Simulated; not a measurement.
Ti3C2S2:
```yaml
crystal:
  lattice:
    - [3.14693, 0.00000, 0.00000]
    - [-1.57347, 2.72532, 0.00000]
    - [0.00000, 0.00000, 42.00000]
  atoms:
    - { symbol: S, position: [0.00000, 0.00000, 0.40490] }
    - { symbol: Ti, position: [0.33333, 0.66667, 0.44177] }
    - { symbol: C, position: [0.66667, 0.33333, 0.47031] }
    - { symbol: Ti, position: [0.00000, 0.00000, 0.50000] }
    - { symbol: C, position: [0.33333, 0.66667, 0.52969] }
    - { symbol: Ti, position: [0.66667, 0.33333, 0.55823] }
    - { symbol: S, position: [0.00000, 0.00000, 0.59510] }
```
Free-standing layer in the xy plane with vacuum along z and no interaction between images.

In-plane strain on the r²SCAN+D4-relaxed layer, atoms relaxed; r²SCAN+D4 in a plane-wave PAW code. Strained cells keep their symmetry and size, so buckling under compression is not allowed; words on stability below refer to the unstrained layer.

```
strain x / y (%)  ΔE (meV/atom)  tension xx (N/m)  tension yy (N/m)  thickness (Å)  work function (eV)
----------------  -------------  ----------------  ----------------  -------------  ------------------
-2 / -2                    12.3             -8.43             -8.43           8.09                6.31
-1 / 0                      1.1             -2.98             -0.87           8.02                6.41
0 / 0                       0.0             -0.01             -0.01           7.99                6.43
1 / 0                       1.1              2.94              0.61           7.96                6.43
2 / 2                      10.7              6.72              6.72           7.88                6.39
```

Space group P-3m1 (M3X2T2 MXene-type). The layer was typed in or built on a layer type; whether it exists free-standing was not checked. The cell was relaxed with r²SCAN+D4 under the symmetry of its start; whether a distortion lowers the energy is not shown. The run is not spin-polarised.

Potentials: the later of the program's two PAW sets.
